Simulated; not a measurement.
In the unnamed program at the PBE level (PAW), AlN in the rock salt structure (Fm-3m) relaxes to a = 4.071 Å. Al has 6 nearest neighbours from 2.04 Å (octahedral); N has 6 nearest neighbours from 2.04 Å (octahedral). Against the elements it lies at -1.19 eV/atom, with no fitted shifts.

The Kohn–Sham gap is 4.44 eV (indirect). The valence maximum lies at Γ and the conduction minimum at X (3 equivalent valleys). The screened hybrid HSE06 puts the gap at 5.83 eV. The electron mass is 0.33, 0.33, 0.58 mₑ (principal values).

The bulk modulus is 251 GPa. The relaxed-ion elastic constants in GPa are C11 = 422, C12 = 167, C44 = 305. The elastic constants imply a Debye temperature near 1180 K. Perturbation theory gives ε∞ = 5.19. Letting the ions move raises it to ε0 = 19.8. Born charges are Al +2.99, N -2.99 e. The phonon dispersion is stable (no imaginary branch). Without the LO–TO term the highest mode at Γ lies at 440 cm⁻¹. Bader charges are Al +2.49, N -2.49 e.

This is a known high-pressure phase of the composition, computed here at zero pressure and temperature. The cell was relaxed with PBE under the symmetry of its start. The references are the lowest solids computed at this level, not always the standard phases (solids in place of the gases).

Potentials: the later of the program's two PAW sets.
